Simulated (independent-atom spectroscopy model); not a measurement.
## SI₂O₆: microprobe k-ratios

Material: SI₂O₆, density 4.293 g/cm³ (from a DFT-relaxed cell). k-ratios are calculated against notional pure-element standards by Monte Carlo with 8000 tracks; absorption is included, secondary fluorescence is not, and H to Be give no line. Absorption of lines under 1 keV comes from tables that are poor there, so their k-ratios are uncertain by tens of per cent; lines near an edge of the matrix are ill-defined too.

Input settings:

```yaml
task: "epma"
elements: ["S", "I", "O"]
counts: [1, 2, 6]
density: 4.293   # g/cm^3
beam_energy: 15.0   # keV
take_off_angle: 52.5   # deg
```

Beam 15 keV at normal incidence, take-off angle 52.5°.

```tsv
line	mass share (%)	k-ratio	k / mass fraction	escaping fraction	mean depth (nm)
S Kα	8.4	0.0809	0.96	0.80	390
I Lα	66.5	0.583	0.88	0.94	350
O Kα	25.1	0.213	0.85	0.49	440
```

Run: 0.63 s of CPU time on 1 thread of Intel(R) Xeon(R) Processor @ 2.60GHz (shared host), peak memory 0.87 GiB. The time includes the standards where they had not yet been cached.
